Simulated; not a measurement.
Starting cell, NbN (rock salt):

```xyz
2
Lattice="0.0000 2.2106 2.2106 2.2106 0.0000 2.2106 2.2106 2.2106 0.0000" Properties=species:S:1:pos:R:3 pbc="T T T"
N      0.0000     0.0000     0.0000
Nb     2.2106     2.2106     2.2106
```

In each cell atom 2 (Nb, nearest neighbour N at 2.211 Å; its periodic images, 3.1 Å or more away, move with it) moves by s·(0.577, 0.577, 0.577) (along Cartesian [111]), the rest being held.

Computed with PBE (plane waves to 420 eV, PAW, scalar-relativistic). k mesh 15×15×15 (Γ-centred), Fermi-Dirac smearing 0.05 eV. E stands for the smeared free energy. Compression counts positive. With partly filled bands, energies and forces of such displacements shift with the k mesh and the smearing. F∥ is the force on the atom along that direction. NbN is run without spin polarisation. NbN was relaxed with its symmetry unable to fall. The PAW data are the program's earlier set. This is a high-temperature form of NbN. ΔE is measured from the undisplaced structure.

```
s (Å)   ΔE (meV/cell)  P (GPa)  F∥ (eV/Å)
------  -------------  -------  ---------
-0.440            759     25.6      3.549
-0.352            485     17.0      2.743
-0.264            267      9.8      2.188
-0.176            110      4.4      1.356
-0.088             25      1.1      0.592
0.000               0      0.0      0.000
0.088              25      1.1     -0.592
0.176             110      4.4     -1.356
0.264             267      9.8     -2.188
0.352             485     17.0     -2.743
0.440             759     25.6     -3.549
```

What the scan shows:

* **Energy at s = 0.440 Å**: 759 meV/cell
* **Force along the line at s = -0.440 Å**: 3.55 eV/Å
* **Symmetry of the curve**: even: the same for both signs
* **Shape of the curve**: a single well with its minimum at or next to zero displacement
* **Force constant k = d²E/ds² at s = 0 (finite differences)**: 6.41 eV/Å²
* **Harmonic estimate at the end of the scan**: ½ks² = 620 meV/cell against the computed 759 meV/cell, so the well is stiffer than harmonic there
* **Zone-centre optical wavenumber from k**: 378 cm⁻¹

The 11 points together took around 70 core-seconds (rough).

(For displaced atoms, the force is minus the slope of the energy, and its curvature is a force constant, which sets phonon frequencies.)
